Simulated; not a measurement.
Unnamed-code input:

Unnamed-code input:
```yaml
crystal:
  lattice:
    - [0.0, 2.025, 2.025]
    - [2.025, 0.0, 2.025]
    - [2.025, 2.025, 0.0]
  atoms:
    - { symbol: Al, position: [0.0, 0.0, 0.0] }
kpoints:
  mp_grid: { grid: [14, 14, 14] }
hamiltonian:
  xc: r2scan
  dispersion: d4
  pseudopotentials: { paw: { folder: ./paw }, kind: paw }
scf:
  occupations: { method: gaussian, width: 0.1 }
relax:
  f_tol: 0.02
  max_steps: 150
  cell: {}
output: { eigenvalues: true }
```

Output (shortened):

```
Relaxation: its limit of steps is 150 (relax.max_steps)
Pseudopotentials: kind: paw
Pseudopotential: Al, paw, valence charge 3
Functional definition: r2SCAN
Crystal: 1 atoms, lattice volume = 16.608 Å³
Basis set: ecut = 500 eV, 411 PW (Γ), exchange–correlation on 96×96×96 points (64 copies of the dense FFT grid, shifted against one another)
Bands: 6, of which v1, the nominal top of the filled ones, is band 2 counted from 1 (1 counted from 0)
Symmetry: 48 space group operations
Space group: Fm-3m (ITA 225), of the structure as read, at distance tolerance 2.6e-5 Å
k-points: 104 of 2744
PAW frozen core: Al, regenerated for the run's functional
Initial density: superposition of atomic densities (chi_scale 0.1, normalization cell)
Initial wavefunctions: pseudopotential atomic-orbital guess
Eigensolver: davidson
Functional: x = r2scan, c = r2scan; τ floored in thin density (d = 2e-4 eV/Å³)
SCF iter   1: F=—  HF=-540.500843 eV  |F-HF|=—  |Δ(HF+E_count)|=         —  Δρ=2.49e-2  dr2=1.12e-1  dr2_τ=3.68e-3  ethr=3.10e-3  ⟨swp⟩=4.2  Hψ=5273  notcnv=0
all-band conjugate gradients solve this SCF's bands
preconditioner: auto → none
SCF iter   2: F=—  HF=-540.510459 eV  |F-HF|=—  |Δ(HF+E_count)|=   9.62e-3  Δρ=1.30e-2  dr2=3.05e-2  dr2_τ=9.99e-5  ethr=3.10e-3  ⟨swp⟩=2.0  Hψ=1774  notcnv=0  defer=47
SCF iter   3: F=—  HF=-540.517176 eV  |F-HF|=—  |Δ(HF+E_count)|=   6.72e-3  Δρ=5.62e-4  dr2=4.86e-5  dr2_τ=7.23e-7  ethr=1.02e-3  ⟨swp⟩=2.3  Hψ=1039  notcnv=0  defer=52
SCF iter   4: F=—  HF=-540.517178 eV  |F-HF|=—  |Δ(HF+E_count)|=   1.95e-6  Δρ=9.36e-5  dr2=6.06e-7  dr2_τ=4.20e-8  ethr=1.62e-6  ⟨swp⟩=1.9  Hψ=678  notcnv=0  defer=52
SCF iter   5: F=-540.517180 eV  HF=-540.517180 eV  |F-HF|=8.08e-11  |Δ(HF+E_count)|=   2.04e-6  Δρ=1.53e-5  dr2=4.22e-8  dr2_τ=1.62e-10  ethr=3.33e-9  ⟨swp⟩=6.8  Hψ=3414  notcnv=0
SCF 1 converged in 5 iterations: F = -540.517180 eV  dr2 = 4.22e-8
relax step   1: F+E_penalty+E_count = -540.51717973 eV  Δ(F+E_penalty+E_count) = +0.000e0 eV  max|allowed force component| = 0.000e0 eV/Å  Δτ_max = 0.0000 Å  P = -4.949 GPa  Ω = 16.608 Å³  (5 SCF iters, dr2 threshold 1.00e-7 eV, accepted)
density extrapolation: transplant  |δρ|_rms = 2.563e-2 e/Å³  SAD shift = 1.473e-2 e/Å³
Crystal: 1 atoms, lattice volume = 15.417 Å³
Basis set: ecut = 500 eV, 387 PW (Γ), exchange–correlation on 96×96×96 points (64 copies of the dense FFT grid, shifted against one another)
Initial density: handed on by an earlier stage of this run
Initial wavefunctions: those handed on with the density
iter 1 solved again at ethr=1.38e-5 eV; its pass at ethr=3.10e-3 eV (dr2=4.14e-4 eV) is discarded
SCF iter   1: F=—  HF=-540.532793 eV  |F-HF|=—  |Δ(HF+E_count)|=         —  Δρ=1.70e-3  dr2=4.17e-4  dr2_τ=4.19e-4  ethr=1.38e-5  ⟨swp⟩=1.0  Hψ=6318  notcnv=0
preconditioner: auto → none
SCF iter   2: F=—  HF=-540.531829 eV  |F-HF|=—  |Δ(HF+E_count)|=   9.64e-4  Δρ=1.02e-3  dr2=1.62e-4  dr2_τ=1.49e-6  ethr=1.38e-5  ⟨swp⟩=2.1  Hψ=778  notcnv=0
SCF iter   3: F=—  HF=-540.531692 eV  |F-HF|=—  |Δ(HF+E_count)|=   1.37e-4  Δρ=1.84e-4  dr2=5.14e-6  dr2_τ=4.10e-8  ethr=5.41e-6  ⟨swp⟩=1.0  Hψ=625  notcnv=0
SCF iter   4: F=—  HF=-540.531692 eV  |F-HF|=—  |Δ(HF+E_count)|=   1.40e-7  Δρ=7.04e-5  dr2=7.31e-7  dr2_τ=2.49e-9  ethr=1.71e-7  ⟨swp⟩=1.0  Hψ=624  notcnv=0
SCF iter   5: F=-540.531692 eV  HF=-540.531692 eV  |F-HF|=3.82e-10  |Δ(HF+E_count)|=   1.47e-8  Δρ=3.12e-6  dr2=1.30e-9  dr2_τ=3.22e-12  ethr=3.33e-9  ⟨swp⟩=3.2  Hψ=2151  notcnv=0
SCF 2 converged in 5 iterations: F = -540.531692 eV  dr2 = 1.30e-9
relax step   2: F+E_penalty+E_count = -540.53169207 eV  Δ(F+E_penalty+E_count) = -1.451e-2 eV  max|allowed force component| = 0.000e0 eV/Å  Δτ_max = 0.0000 Å  P = +1.529 GPa  Ω = 15.417 Å³  energy of the carried Pulay correction = +3.578e-5 eV  (5 SCF iters, dr2 threshold 1.00e-7 eV, accepted)
density extrapolation: transplant  |δρ|_rms = 2.740e-2 e/Å³  SAD shift = 3.473e-3 e/Å³
Crystal: 1 atoms, lattice volume = 15.683 Å³
iter 1 solved again at ethr=7.17e-7 eV; its pass at ethr=3.10e-3 eV (dr2=2.15e-5 eV) is discarded
SCF iter   1: F=—  HF=-540.532802 eV  |F-HF|=—  |Δ(HF+E_count)|=         —  Δρ=3.93e-4  dr2=2.32e-5  dr2_τ=2.47e-5  ethr=7.17e-7  ⟨swp⟩=2.4  Hψ=6079  notcnv=0
preconditioner: auto → none
SCF iter   2: F=—  HF=-540.532791 eV  |F-HF|=—  |Δ(HF+E_count)|=   1.18e-5  Δρ=2.43e-4  dr2=9.20e-6  dr2_τ=8.29e-8  ethr=7.17e-7  ⟨swp⟩=2.0  Hψ=779  notcnv=0
SCF iter   3: F=—  HF=-540.532783 eV  |F-HF|=—  |Δ(HF+E_count)|=   7.65e-6  Δρ=4.52e-5  dr2=2.93e-7  dr2_τ=3.83e-9  ethr=3.07e-7  ⟨swp⟩=1.1  Hψ=631  notcnv=0
SCF iter   4: F=-540.532783 eV  HF=-540.532783 eV  |F-HF|=4.70e-9  |Δ(HF+E_count)|=   2.02e-8  Δρ=1.71e-5  dr2=3.98e-8  dr2_τ=2.26e-10  ethr=3.33e-9  ⟨swp⟩=4.6  Hψ=3050  notcnv=0
SCF 3 converged in 4 iterations: F = -540.532783 eV  dr2 = 3.98e-8
relax step   3: F+E_penalty+E_count = -540.53278301 eV  Δ(F+E_penalty+E_count) = -1.091e-3 eV  max|allowed force component| = 0.000e0 eV/Å  Δτ_max = 0.0000 Å  P = -0.173 GPa  Ω = 15.683 Å³  energy of the carried Pulay correction = +2.741e-5 eV  (4 SCF iters, dr2 threshold 1.00e-7 eV, accepted)
density extrapolation: transplant  |δρ|_rms = 2.697e-2 e/Å³  SAD shift = 3.643e-4 e/Å³
Crystal: 1 atoms, lattice volume = 15.654 Å³
iter 1 solved again at ethr=1.49e-8 eV; its pass at ethr=3.10e-3 eV (dr2=4.48e-7 eV) is discarded
SCF iter   1: F=—  HF=-540.532799 eV  |F-HF|=—  |Δ(HF+E_count)|=         —  Δρ=5.49e-5  dr2=4.75e-7  dr2_τ=2.70e-7  ethr=1.49e-8  ⟨swp⟩=2.0  Hψ=5879  notcnv=0
preconditioner: auto → none
SCF iter   2: F=—  HF=-540.532799 eV  |F-HF|=—  |Δ(HF+E_count)|=   5.21e-8  Δρ=3.28e-5  dr2=1.70e-7  dr2_τ=9.66e-10  ethr=1.49e-8  ⟨swp⟩=2.1  Hψ=778  notcnv=0
SCF iter   3: F=-540.532799 eV  HF=-540.532799 eV  |F-HF|=1.44e-10  |Δ(HF+E_count)|=   1.03e-7  Δρ=5.62e-6  dr2=4.68e-9  dr2_τ=4.64e-11  ethr=2.51e-9  ⟨swp⟩=3.6  Hψ=1529  notcnv=0
SCF 4 converged in 3 iterations: F = -540.532799 eV  dr2 = 4.68e-9
relax step   4: F+E_penalty+E_count = -540.53279922 eV  Δ(F+E_penalty+E_count) = -1.621e-5 eV  max|allowed force component| = 0.000e0 eV/Å  Δτ_max = 0.0000 Å  P =  0.000 GPa  Ω = 15.654 Å³  energy of the carried Pulay correction = +2.829e-5 eV  (3 SCF iters, dr2 threshold 7.52e-8 eV, accepted)
Crystal: 1 atoms, lattice volume = 15.654 Å³
Initial wavefunctions: pseudopotential atomic-orbital guess (no wavefunctions were taken with the density)
iter 1 solved again at ethr=1.24e-9 eV; its pass at ethr=3.10e-3 eV (dr2=3.72e-8 eV) is discarded
SCF iter   1: F=—  HF=-540.532764 eV  |F-HF|=—  |Δ(HF+E_count)|=         —  Δρ=1.54e-5  dr2=6.92e-9  dr2_τ=6.56e-9  ethr=1.24e-9  ⟨swp⟩=3.4  Hψ=7424  notcnv=0
preconditioner: auto → none
SCF iter   2: F=—  HF=-540.532764 eV  |F-HF|=—  |Δ(HF+E_count)|=   4.04e-8  Δρ=7.75e-6  dr2=1.54e-9  dr2_τ=1.83e-10  ethr=2.31e-10  ⟨swp⟩=2.3  Hψ=780  notcnv=0
SCF iter   3: F=-540.532764 eV  HF=-540.532764 eV  |F-HF|=3.90e-11  |Δ(HF+E_count)|=   1.11e-8  Δρ=3.77e-7  dr2=4.22e-12  dr2_τ=5.03e-13  ethr=1.00e-12  ⟨swp⟩=3.7  Hψ=2418  notcnv=0
SCF 5 converged in 3 iterations: F = -540.532764 eV  dr2 = 4.22e-12
relax step   5: F+E_penalty+E_count = -540.53276401 eV  Δ(F+E_penalty+E_count) = +3.521e-5 eV  max|allowed force component| = 0.000e0 eV/Å  Δτ_max = 0.0000 Å  P = +0.002 GPa  Ω = 15.654 Å³  stress off target by 1.61e-3 GPa  SCF on the basis re-selected at this cell (its energy is not comparable with the rows above)  (3 SCF iters)
basis re-selected at this cell: Δ(F+E_penalty+E_count) = +3.521e-5 eV, ΔP = +0.002 GPa vs the last step
SCF converged after 3 iterations
Stability not checked (too_few_readings)
Free energy (F): -540.532764 eV
Harris-Foulkes:  -540.532764 eV  (|F-HF|=3.90e-11)
Internal energy: -540.530828 eV  (E = F + TS)
E sigma→0 (E₀):  -540.531796 eV
Entropy (-TS):   -0.001936 eV (-1.936 meV/atom)
Fermi energy:    8.509933 eV
--- Per-component energies (eV) ---
  E_band       = 10.965856
  E_kinetic    = 23.484192
  E_local      = 11.636770  (includes V_loc(G=0)·N_el)
  E_nonlocal   = 9.428543
  E_hartree    = 0.126437
  E_xc         = -35.297347
  E_vxc        = -31.749447  (∫ρ·V_xc dr)
  E_paw        = -474.909399  (= ΣΔE_a)
  E_vpaw       = -3.314054  (= ΣTr[D̂ρ^β])
  E_aug_tail   = 0.000000  (compensation charges beyond the density's cutoff)
  E_vtau       = 1.226977  (kinetic-family band-sum trace: ∫τ·v_τ [+ j·A + Jᵃ·Aᵃ] dr)
  E_ewald      = -74.815744
  E_disp       = -0.124172  (pairwise vdW)
  E_core_change = -0.060108  (= ΣΔE_core)
  E_smearing   = -0.001936  (= −TS)
  E_closure    = 0.000000  (closes the sum)
  Σ components = -540.532764   (vs F -540.532764, Δ=0.00e0)
  [band-id]    e_kinetic+e_local+e_nonlocal+2·e_hartree+e_vxc+e_vpaw+e_augmentation_tail+e_vtau = 10.965855   (vs E_band 10.965856, Δ=-5.85e-7)
--- Forces (eV/Å), atoms counted from 1 ---
  atom   1  Al     0.00000000     0.00000000     0.00000000
  max |Σ_I F_I| component: 0.0 eV/Å
--- Stress (GPa, compression-positive) ---
        0.001607       0.000000       0.000000
        0.000000       0.001607       0.000000
        0.000000       0.000000       0.001607
  P = ⅓ Tr σ = 0.0016 GPa (0.016 kbar)
  The stress holds the Pulay correction. Without it, at fixed plane waves, as pw.x and ABINIT print it: P = -0.0036 GPa
  The stress includes an estimate of the error left by incomplete SCF convergence (largest component  0.0000 GPa …
--- Band table (eV; the first three rows and the last of 104) ---
  k-point 0: bands = ["-3.6906", "22.0842", "22.0842", "22.0842", "24.5021", "24.5021"]
  k-point 1: bands = ["-3.5384", "19.9313", "21.7281", "21.7281", "24.9407", "25.0988"]
  k-point 2: bands = ["-3.0829", "16.8157", "21.1401", "21.1401", "24.7372", "26.2963"]
  k-point 103: bands = ["6.9011", "8.2032", "8.2757", "10.6123", "23.8876", "25.9066"]
  band table: 6 of 6 bands, residual norms ≤ 1.0e-3 eV
--- Relaxed structure (4 steps of the walk, 4 accepted, 1 SCFs on fresh bases) ---
  F+E_penalty+E_count = -540.53276401 eV   max|allowed force component| = 0.000e0 eV/Å   (the final SCF, on the basis selected at the relaxed cell)
to start a new deck from the relaxed geometry:
  cell:  # Å, volume = 15.6543 Å³
    - [0.0, 1.9854894872977142, 1.9854894872977142]
    - [1.9854894872977142, 0.0, 1.9854894872977142]
    - [1.9854894872977142, 1.9854894872977142, 0.0]
  atoms:
    - { symbol: Al, position: [0.0, 0.0, 0.0] }
```

Cost: about 10 core-seconds (a rough figure) on shared cores.

The cell was relaxed with r²SCAN+D4 under the symmetry of its start. The pairwise dispersion correction was not fitted to metals.

Potentials: the earlier of the program's two PAW sets. The files were generated under PBE; for other functionals the program regenerates the frozen cores, and for LDA and PBEsol the local potential too.

The unnamed code is a plane-wave DFT program.
